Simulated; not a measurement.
A: Se (trigonal-Se type, space group P3_121), a = 4.039 Å, b = 4.039 Å, c = 5.121 Å, α = 90.00°, β = 90.00°, γ = 120.00°
B: NbP (NbAs type, space group I4_1md), a = b = 3.3205 Å, c = 11.2875 Å, α = β = γ = 90.00°
C: CoPdO2 (delafossite type, space group R-3m), a = b = 2.8149 Å, c = 17.6323 Å, α = β = 90.00°, γ = 120.00°
D: LaMnO₃ (space group R-3c), a = 5.5041 Å, b = 5.5041 Å, c = 13.1960 Å, α = 90.00°, β = 90.00°, γ = 120.00°
E: SiO₂ (alpha-cristobalite type, space group P4_12_12), a = 5.031 Å, b = 5.031 Å, c = 7.014 Å, α = 90.00°, β = 90.00°, γ = 90.00°

Scan: energy against volume (even scaling of the relaxed cell, symmetry kept). All come from one method, each on a k mesh of its own. All were relaxed with their symmetry unable to fall. At this level the bands of NbP touch or barely overlap. CoPdO2 is run without spin polarisation and with no Hubbard U. CoPdO2, usually written PdCoO2, is a known delafossite. LaMnO3 is run spin-polarised and with no Hubbard U. NbP is run without spin polarisation. NbP is known to form in this NbAs-type structure. Relaxed LaMnO3 ends ferromagnetic. This is one of several known forms of LaMnO3; the measured ambient cells at hand have space group No. 62. The magnetic order is the one the run started from; other orders were not tried. (This holds for the magnetic or f-shell members.)

Question: Rank these by bulk modulus at fixed cell shape (fitted) (lowest first), as PBEsol (plane waves to 420 eV, PAW, scalar-relativistic) gives it.

Answer: E (14.2 GPa), A (34.3 GPa), D (139 GPa), B (205 GPa), C (238 GPa)

(Under strain, the slope of the energy per volume gives the stress and its curvature an elastic modulus.)
